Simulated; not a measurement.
Relaxed-ion elastic tensor of GaNi$_{3}$N (anti-perovskite, Pm-3m) in GPa (Voigt order), plane-wave PAW PBEsol; density 8.31 g/cm³, 10.38 Å³ per atom.

```tsv
	1	2	3	4	5	6
1	367	147	147	0.0	0.0	0.0
2	147	367	147	0.0	0.0	0.0
3	147	147	367	0.0	0.0	0.0
4	0.0	0.0	0.0	50.9	0.0	0.0
5	0.0	0.0	0.0	0.0	50.9	0.0
6	0.0	0.0	0.0	0.0	0.0	50.9
```

### Question
Is the crystal mechanically stable?

### Answer
Yes: the smallest eigenvalue of C is 50.9 GPa.

### Question
Work out the Voigt, Reuss and Hill averages.

### Answer
K_V = 220, K_R = 220, K_H = 220; G_V = 74.6, G_R = 64.9, G_H = 69.8 GPa.

### Question
Give Young's modulus, Poisson's ratio, Pugh's ratio and the universal anisotropy index.

### Answer
E = 9KG/(3K + G) = 189 GPa; ν = 0.36; K/G = 3.15 (ductile by the Pugh limit of 1.75); A_U = 5G_V/G_R + K_V/K_R − 6 = 0.75.

### Question
Estimate the sound speeds and the Debye temperature.

### Answer
v_l = √((K + 4G/3)/ρ) = 6140 m/s, v_t = √(G/ρ) = 2900 m/s, mean 3260 m/s; Θ = (h/k)(3n/4πV)^(1/3) v_m = 445 K.

### Question
Give the Zener ratio and Young's modulus along [100], [110] and [111].

### Answer
A = 2C44/(C11 − C12) = 0.46; 1/E = S11 − 2(S11 − S12 − S44/2)Γ with Γ = 0, 1/4, 1/3 gives 284, 162, 142 GPa.

The cell is a constructed one: a structure type filled with these elements; neither database checked (COD, Materials Project) lists it. Its standing as an ambient phase is unchecked. The cell was relaxed with PBEsol under the symmetry of its start; phonons show weakly imaginary modes. The workflow began spin-polarised and lost its moments. As this level gives no gap, shear constants depend on the k-mesh and smearing (Fermi–Dirac, 0.1 eV here).

Potentials: the earlier of the program's two PAW sets. The files were generated under PBE; for other functionals the program regenerates the frozen cores, and for LDA and PBEsol the local potential too.
